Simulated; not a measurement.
The relaxed structure here is a generated cell of NbAs: the first start was made by placing the elements on the sites of a structure type, and the end was not matched to a known phase here, so it may be hypothetical.

A relaxed structure of NbAs. Calculation: PBEsol (plane waves to 420 eV, PAW, scalar-relativistic).

```cif
data_As2Nb2
_chemical_formula_sum 'Nb2 As2'
_space_group_name_H-M_alt 'P 1'
_space_group_IT_number 1
_cell_length_a 3.29269
_cell_length_b 3.29269
_cell_length_c 8.42557
_cell_angle_alpha 90.000
_cell_angle_beta 90.000
_cell_angle_gamma 120.000
loop_
_space_group_symop_operation_xyz
  'x, y, z'
loop_
_atom_site_label
_atom_site_type_symbol
_atom_site_fract_x
_atom_site_fract_y
_atom_site_fract_z
_atom_site_occupancy
Nb1 Nb 0.33333 0.66667 0.03830 1
Nb2 Nb 0.66667 0.33333 0.53830 1
As1 As 0.33333 0.66667 0.33650 1
As2 As 0.66667 0.33333 0.83650 1
```

Problem. Find the space group and the Wyckoff positions (tolerance 0.01 Å).

Solution. Space group P6₃mc (No. 186); a = b = 3.2927 Å, c = 8.4256 Å, α = β = 90.00°, γ = 120.00°

```csv
atom,site,symmetry,x,y,z
Nb,2b,3m.,0.3333,0.6667,0.0383
As,2b,3m.,0.3333,0.6667,0.3365
```

Wurtzite has the same space group and Wyckoff positions, but this cell is stretched so far along c that it no longer counts as that type.

Problem. Give the shortest distances between elements (the closest pairs, up to four, under 3.6 Å).

Solution. As–Nb 2.51 Å; Nb–Nb 3.29 Å; As–As 3.29 Å.

| Item | Result |
|---|---|
| Volume per atom | 19.78 Å³ |
| Band gap | zero (metallic) |
| Density of states at the Fermi level | about 0.69 states/eV/atom (0.05 eV Fermi–Dirac broadening, 16×16×6 k-mesh) |

The run was made without spin polarisation, so magnetic order was not tried.

The run could not lose the symmetry of its start, so the end can be a saddle point.
